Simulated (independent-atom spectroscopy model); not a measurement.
X-ray reflectivity of Sc / SiO₂

Calculated: specular X-ray reflectivity by Parratt recursion with Névot-Croce roughness and Henke factors; no beam divergence or background; θ is the grazing angle of incidence, not 2θ. Photon energy 17479.3 eV; layers from the top.

| layer | density (g/cm³) | thickness (nm) | roughness of its top (nm) |
| --- | --- | --- | --- |
| Sc | 2.61 | 11.4 | 0.55 |
| SiO₂ | 2.2 | substrate | 0.74 |

(θ (°), log₁₀ R): (0.090, -0.02), (0.130, -1.08), (0.170, -1.85), (0.210, -2.44), (0.250, -2.69), (0.290, -2.92), (0.330, -3.27), (0.370, -3.61), (0.410, -3.77), (0.450, -3.89), (0.490, -4.12), (0.530, -4.40), (0.570, -4.58), (0.610, -4.67), (0.650, -4.83), (0.690, -5.07), (0.730, -5.28), (0.770, -5.39), (0.810, -5.52), (0.850, -5.72), (0.890, -5.93), (0.930, -6.09), (0.970, -6.21), (1.010, -6.38), (1.050, -6.59), (1.090, -6.77), (1.130, -6.92), (1.170, -7.08), (1.210, -7.28), (1.250, -7.47), (1.290, -7.65), (1.330, -7.82), (1.370, -8.01), (1.410, -8.21), (1.450, -8.40), (1.490, -8.59), (1.530, -8.78), (1.570, -8.99)

The reflectivity stays below one half from 0.13° on. Away from its ends the grid shows no minima deeper than 0.02 in log₁₀ R, and log₁₀ R is -9.0 at 1.57°.
